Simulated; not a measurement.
In₂Si₂O₇:
```cif
data_In4O14Si4
_chemical_formula_sum 'In4 Si4 O14'
_space_group_name_H-M_alt 'C2/m'
_space_group_IT_number 12
_space_group_name_Hall '-C 2y'
_cell_length_a 6.63186
_cell_length_b 8.64931
_cell_length_c 4.72511
_cell_angle_alpha 90.000
_cell_angle_beta 102.660
_cell_angle_gamma 90.000
loop_
_atom_site_label
_atom_site_type_symbol
_atom_site_symmetry_multiplicity
_atom_site_Wyckoff_symbol
_atom_site_fract_x
_atom_site_fract_y
_atom_site_fract_z
_atom_site_occupancy
In1 In 4 g 0.00000 0.30759 0.00000 1
Si1 Si 4 i 0.22172 0.00000 0.40977 1
O1 O 8 j 0.23571 0.15679 0.21863 1
O2 O 2 c 0.50000 0.50000 0.50000 1
O3 O 4 i 0.10786 0.50000 0.28251 1
```
(The calculation used a cell of 11 atoms; values per cell refer to that cell.)

Relaxed at zero pressure with the unnamed program at the PBEsol level (PAW).

**Question.** The volume is lowered by 9 % and shape and atoms relax at that volume. What pressure results, and how do the axes share the change?

**Answer.** 16.8 GPa; a -2.0 %, b -5.2 %, c -2.7 %; the energy rises by 54 meV/atom.

**Question.** The gap sampled on the k-mesh is 2.87 eV before. And after?

**Answer.** 3.42 eV.

**Question.** Give the new structure.

**Answer.** 
Space group C2/m (No. 12); a = 6.4974 Å, b = 8.2009 Å, c = 4.5993 Å, α = γ = 90.00°, β = 100.91°

```tsv
atom	site	symmetry	x	y	z
In	4g	2	0.0000	0.2983	0.0000
Si	4i	m	0.2299	0.0000	0.4217
O	8j	1	0.2452	0.1642	0.2325
O	2c	2/m	0.5000	0.5000	0.5000
O	4i	m	0.1062	0.5000	0.2717
```

The phase is kept; no other phase was compared at this pressure.

The workflow started from a Materials Project entry (that database holds measured and hypothetical structures alike); the Crystallography Open Database files this formula in space group No. 12, but the cells were not matched. Whether it is the stable phase at ambient conditions was not checked. The cell was relaxed with PBEsol under the symmetry of its start; whether a distortion lowers the energy is not shown. Scalar-relativistic: spin–orbit coupling is off unless named, which matters more the heavier the elements.

Potentials: the later of the program's two PAW sets.
